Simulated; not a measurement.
The relaxed structure here is a generated cell of GaAs: the first start was made by placing the elements on the sites of a structure type, and the end was not matched to a known phase here, so it may be hypothetical. Known forms of GaAs include space group No. 216.

The end point of a relaxation of GaAs. Method: PBEsol (plane waves to 420 eV, PAW, scalar-relativistic).

```xyz
4
Lattice="5.2294 0.0000 0.0000 0.0000 5.3053 0.0000 0.0000 0.0000 2.6819" Properties=species:S:1:pos:R:3 pbc="T T T"
Ga     3.9220     2.6527     0.7326
Ga     1.3073     2.6527     1.9493
As     3.9220     0.0000     1.1375
As     1.3073     0.0000     1.5443
```

Question: Find the space group and the Wyckoff positions (tolerance 0.01 Å).

Answer: Space group Pmma (No. 51); a = 5.2294 Å, b = 5.3053 Å, c = 2.6819 Å, α = 90.00°, β = 90.00°, γ = 90.00°

| atom | site | symmetry | x | y | z |
|---|---|---|---|---|---|
| Ga | 2f | mm2 | 0.2500 | 0.5000 | 0.7268 |
| As | 2e | mm2 | 0.2500 | 0.0000 | 0.5758 |

Question: Give the shortest distances between elements (the closest pairs, up to four, under 3.6 Å).

Answer: As–As 2.65 Å; Ga–Ga 2.68 Å; As–Ga 2.68 Å.

```json
{
 "volume_per_atom": "18.60 Å³",
 "band_gap": "zero (metallic)",
 "Density of states at the Fermi level": "about 0.33 states/eV/atom (0.05 eV Fermi–Dirac broadening, 9×9×17 k-mesh)"
}
```

No spin polarisation in the result.

The run could not lose the symmetry of its start: the end is stationary, and may be a saddle point rather than a minimum.

It was reached from a disturbed copy of a P4/mmm (No. 123) cell. The two lie too close in energy for these meshes to rank them.
